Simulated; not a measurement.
PaSb in the zincblende structure

Method: PBE, scalar-relativistic; collinear spin; PAW, 420 eV, Γ-centred 10×10×10 mesh, 0.05 eV Gaussian smearing; PAW files: the program's generated set soft_2.

```
Pa Sb
1.0
     0.00000    3.50735    3.50735
     3.50735    0.00000    3.50735
     3.50735    3.50735    0.00000
Pa Sb
1 1
Direct
  0.00000 0.00000 0.00000
  0.25000 0.25000 0.25000
```

This is a trial structure: such lanthanide and actinide compounds mostly take the rock-salt structure.

Magnetic state: ferromagnetic, site spin moments Pa 1.39 μB.

The cell above was scaled in volume, with the cubic shape held. Energies are counted from the cell above.

| V (Å³/atom) | ΔE (meV/atom) | P (GPa) | largest moment (μB) |
| --- | --- | --- | --- |
| 40.77 | ? | ? | ? |
| 41.42 | 9.6 | 1.9 | 1.35 |
| 42.28 | 2.3 | 0.9 | 1.37 |
| 43.15 | 0.0 | 0.0 | 1.39 |
| 44.01 | 2.2 | -0.8 | 1.41 |
| 44.87 | 8.5 | -1.5 | 1.43 |
| 46.17 | 24.5 | -2.4 | 1.45 |
| 47.46 | 46.1 | -3.0 | 1.49 |

Question: Fill in the withheld row.

Answer: ΔE (meV/atom): 18.7, P (GPa): 2.7, largest moment (μB): 1.34.

Question: What do the points give for the equilibrium volume, the bulk modulus and its pressure derivative (third-order Birch–Murnaghan)?

Answer: V0 = 43.11 Å³/atom, B0 = 42 GPa, B0′ isn't fixed: the energies give 5.7, and a fit of the pressures differs by over 0.35.

B0·V0 = 41.9 GPa × 43.11 Å³ = 11.26 eV/atom sets the scale: near the minimum ΔE ≈ ½ B0 V0 x², with x = V/V0 − 1, and a pressure of 0.4 GPa squeezes the volume by about 1 %. At the ends of the curve: x = −5.4 % predicts 16.6 meV/atom and the run gives 18.7; x = +10.1 % predicts 57.3 meV/atom and the run gives 46.1. Compression costs more and expansion less than the parabola says, since the crystal stiffens as it shrinks; B0′ measures that.

The site moment grows with the volume while the cell's moment hardly changes: with less mixing between neighbours the spin density draws onto the magnetic atoms.

These numbers lack spin–orbit coupling. The run wasn't fully tested for a lower electronic state. Site moments are of spin, integrated over atomic spheres. The run is a metal.

Run times: 8 of the runs behind this (inputs of 2 atoms) took 16 s to 2.8 min of wall time each (median 20 s), on 2 threads (processor not recorded). The program was a development build.
